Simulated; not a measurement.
Ti:
```yaml
crystal:
  lattice:
    - [-1.60493, 1.60493, 1.60493]
    - [1.60493, -1.60493, 1.60493]
    - [1.60493, 1.60493, -1.60493]
  atoms:
    - { symbol: Ti, position: [0.00000, 0.00000, 0.00000] }
```

Relaxed with PBEsol (plane waves, PAW). Indices refer to the conventional cell of Im-3m, a = b = c = 3.2099 Å, α = β = γ = 90.00°.

### Question
Simulate the powder diffraction pattern (neutron, λ = 1.5401 Å; lines above 1 %) up to 2θ = 90°.

### Answer
Simulated powder pattern, neutron, λ = 1.5401 Å (kinematic, ideal powder, no thermal factors, coherent scattering alone; the 30 strongest lines at most, above 1 %, up to 2θ = 90°):

```csv
2θ (°),d (Å),I/Imax (%),hkl
39.66,2.270,100,(110)
57.34,1.605,27,(200)
71.98,1.310,78,(211)
85.46,1.135,32,(220)
```

This is a known high-temperature phase of the composition, computed here at zero pressure and temperature. The PBEsol relaxation kept the symmetry of its start. At this level the phase is dynamically unstable (imaginary phonons). No spin polarisation was allowed.

Potentials: the earlier of the program's two PAW sets. The files were generated under PBE; for other functionals the program regenerates the frozen cores, and for LDA and PBEsol the local potential too.
